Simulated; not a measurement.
In r²SCAN in a plane-wave PAW code, Ge in the hexagonal phase (P6_3/mmc; Ge on 4e, Ge on 4f) relaxes to a = 4.003 Å, c = 13.145 Å. Ge on 4e has 4 nearest neighbours from 2.45 Å (tetrahedral); Ge on 4f has 4 nearest neighbours from 2.45 Å (tetrahedral).

The Kohn–Sham gap is 0.27 eV (smallest direct gap 0.27 eV). The valence maximum lies at Γ and the conduction minimum on the Γ–A line, 9 % of the way from Γ (2 equivalent valleys). HSE06 on the same cell gives 0.60 eV. Gap from r²SCAN with spin–orbit coupling: 0.17 eV. The electron mass is 0.072, 0.072, 0.57 mₑ (principal values).

An equation-of-state fit gives a bulk modulus of 70.6 GPa. The relaxed-ion elastic constants in GPa are C11 = 153, C12 = 38.1, C13 = 23.5, C33 = 170, C44 = 47.1. The elastic constants imply a Debye temperature near 375 K. The phonon dispersion is stable (no imaginary branch). The highest mode at Γ lies at 36.8 meV.

The first step of the workflow began from a Materials Project structure, measured or hypothetical; the Crystallography Open Database copy checked does not list it. It is not the phase usual at ambient conditions (space group No. 227). The cell was relaxed with r²SCAN under the symmetry of its start. Spin–orbit coupling is left out wherever it is not named.

Potentials: the later of the program's two PAW sets.
